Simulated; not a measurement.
**Structure relaxation, ZnCu**

The start is a relaxed ZnCu cell, doubled along one cell vector, shaken by Gaussian noise of σ = 0.08 Å a coordinate. Cell shape, volume and atoms are optimised at zero target pressure with PBE (plane waves to 420 eV, PAW, scalar-relativistic). First-step values are on the input's coarse k-mesh.

Input (later rounds restart from its end on a renewed k-mesh):
Input:
```yaml
crystal:
  lattice:
    - [-1.8282753991, 1.8282753991, 3.9010722195]
    - [3.6565507982, -3.6565507982, 7.802144439]
    - [1.8282753991, 1.8282753991, -3.9010722195]
  atoms:
    - { symbol: Zn, position: [0.7578120911, 0.1150873193, 0.4872678895] }
    - { symbol: Zn, position: [0.7673004951, 0.6355163936, 0.5190908221] }
    - { symbol: Zn, position: [-0.0256740022, 0.0200410272, -0.0027259914] }
    - { symbol: Zn, position: [-0.0205825372, 0.494329601, -0.0139802422] }
    - { symbol: Cu, position: [0.4700404707, 0.2311226856, -0.0339831614] }
    - { symbol: Cu, position: [0.477319875, 0.7402277848, -0.0592315579] }
    - { symbol: Cu, position: [0.2303786989, 0.3748681363, 0.4896173684] }
    - { symbol: Cu, position: [0.2484658252, 0.861832828, 0.4890712478] }
basis: { ecutwfc: 420, ecutrho_ratio: 4, xc_grid: 2, fft_grid_basis: typed }
kpoints: { mp_grid: { grid: [10, 5, 12] } }
hamiltonian:
  xc: pbe
  dispersion: none
  pseudopotentials: { kind: paw }
scf: { occupations: { method: fermi_dirac, width: 0.05 } }
relax: { f_tol: 0.01, max_steps: 100, cell: { stress_tol: 0.02 } }
output: { forces: true, stress: true }
```

```json
{
  "relative_to_the_parent": "The parent structure is recovered, I4₁/amd (No. 141)",
  "Shortest distances (start → end)": "The closest pairs of elements (up to four, under 3.6 Å), start → end: Cu–Zn 2.40 → 2.58 Å; Cu–Cu 2.48 → 2.68 Å; Zn–Zn 2.53 → 2.68 Å",
  "band_gap_at_the_end": "zero (metallic)",
  "optimiser_moves": "11"
}
```

Final values are on a 14×14×12 k-mesh of the relaxed cell. No spin polarisation in the result.

The relaxed structure here is a generated cell of ZnCu: the first start was made by placing the elements on the sites of a structure type, and the end was not matched to a known phase here, so it may be hypothetical. Known forms of ZnCu include space group No. 221.
